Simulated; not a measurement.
The cell whose phonons are given is a generated cell of AlNi3: the first start was made by placing the elements on the sites of a structure type, and the end was not matched to a known phase here, so it may be hypothetical. Known forms of AlNi3 include space group No. 221.

Phonons of a relaxed structure of AlNi$_{3}$ by density-functional perturbation theory (low response-accuracy setting, no LO–TO term) at Γ and zone-boundary points with q components 0 or ½ of the primitive reciprocal vectors. All values below come from PBEsol (plane waves to 420 eV, PAW, scalar-relativistic). Γ-centred k-mesh 12×12×18, Fermi–Dirac smearing 0.05 eV. The values are rounded to 5 cm⁻¹; in metals and narrow-gap cells they move by 10 % and more with mesh and smearing.

```
CELL_PARAMETERS angstrom
      2.54340    -3.23331     0.00000
      2.54340     3.23331     0.00000
      0.00000     0.00000     2.66488
ATOMIC_POSITIONS crystal
  Al 0.00000 0.00000 0.00000
  Ni 0.50000 0.50000 0.00000
  Ni 0.00000 0.50000 0.50000
  Ni 0.50000 0.00000 0.50000
```

Space group Cmmm (No. 65), AFLOW prototype AB3_oC8_65_a_bf (L1_3, as in CdPt3).

Task: Are there soft modes? Where, and how strong?

Result: No instability shows at these points (nothing beyond 15i cm⁻¹, the threshold used here). Other wavevectors were not sampled, so this does not prove stability.

Task: Give the phonon wavenumbers.

Result: 
| q | wavenumbers (cm⁻¹; i marks imaginary) |
|---|---|
| Γ | 0 (×3), 90, 140, 185, 190, 250, 295 (×2), 355, 360 |
| S (½, 0, 0) | 80, 100, 125, 150, 215, 220 (×3), 285 (×2), 330, 350 |
| Y (½, ½, 0) | 165, 175 (×2), 185, 200, 205, 210, 220, 265, 270, 330, 335 |
| Z (0, 0, ½) | 175, 200, 205 (×2), 210, 215, 220, 225, 255, 310 (×2), 440 |

No spin polarisation in the result. A magnetic state may lie lower.
